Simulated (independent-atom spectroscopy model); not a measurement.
# X-ray reflectivity of Hf / MgO

Calculated: specular X-ray reflectivity by Parratt recursion with Névot-Croce roughness and Henke factors; no beam divergence or background; θ is the grazing angle of incidence, not 2θ. Photon energy 8047.8 eV; layers from the top.

```
layer  density (g/cm³)  thickness (nm)  roughness of its top (nm)
   Hf            12.68             4.2                       0.47
  MgO             3.58       substrate                        0.6
```

```
θ (°)  log₁₀ R
  0.1    -0.02
 0.15    -0.03
  0.2    -0.04
 0.25    -0.06
  0.3    -0.24
 0.35    -0.39
  0.4    -0.53
 0.45    -0.67
  0.5    -0.81
 0.55    -0.96
  0.6    -1.12
 0.65    -1.28
  0.7    -1.46
 0.75    -1.65
  0.8    -1.85
 0.85    -2.07
  0.9    -2.30
 0.95    -2.57
    1    -2.86
 1.05    -3.18
  1.1    -3.48
 1.15    -3.66
  1.2    -3.65
 1.25    -3.57
  1.3    -3.48
 1.35    -3.43
  1.4    -3.41
 1.45    -3.42
  1.5    -3.45
 1.55    -3.50
  1.6    -3.57
 1.65    -3.65
  1.7    -3.75
 1.75    -3.87
  1.8    -4.01
 1.85    -4.16
  1.9    -4.33
 1.95    -4.51
    2    -4.70
 2.05    -4.88
```

The reflectivity stays below one half from 0.35° on. Away from its ends the grid shows 1 minimum deeper than 0.02 in log₁₀ R, and log₁₀ R is -4.9 at 2.05°.
